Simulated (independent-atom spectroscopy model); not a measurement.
**X-ray reflectivity of Ru / MoSe₂ / CdTe / Si**

Simulated: specular X-ray reflectivity by Parratt recursion with Névot-Croce roughness and Henke factors; no beam divergence or background; θ is the grazing angle of incidence, not 2θ. Photon energy 17479.3 eV; layers from the top.

| layer | density (g/cm³) | thickness (nm) | roughness of its top (nm) |
| --- | --- | --- | --- |
| Ru | 11.61 | 3.51 | 0.85 |
| MoSe₂ | 5.89 | 2.14 | 0.59 |
| CdTe | 5.66 | 34 | 0.71 |
| Si | 2.33 | substrate | 0.19 |

```csv
θ (°),log₁₀ R
0.06,-0.01
0.07,-0.01
0.08,-0.01
0.09,-0.01
0.1,-0.01
0.11,-0.02
0.12,-0.02
0.13,-0.03
0.14,-0.05
0.15,-0.21
0.16,-0.24
0.17,-0.39
0.18,-0.57
0.19,-0.47
0.2,-0.60
0.21,-0.83
0.22,-0.79
0.23,-0.76
0.24,-0.91
0.25,-1.13
0.26,-1.11
0.27,-1.06
0.28,-1.16
0.29,-1.39
0.3,-1.49
0.31,-1.42
0.32,-1.42
0.33,-1.60
0.34,-1.83
0.35,-1.86
0.36,-1.77
0.37,-1.82
0.38,-2.04
0.39,-2.30
0.4,-2.27
0.41,-2.17
0.42,-2.24
0.43,-2.51
0.44,-2.84
0.45,-2.76
```

The reflectivity stays below one half from 0.17° on. Away from its ends the grid shows 7 minima deeper than 0.02 in log₁₀ R, and log₁₀ R is -2.8 at 0.45°.
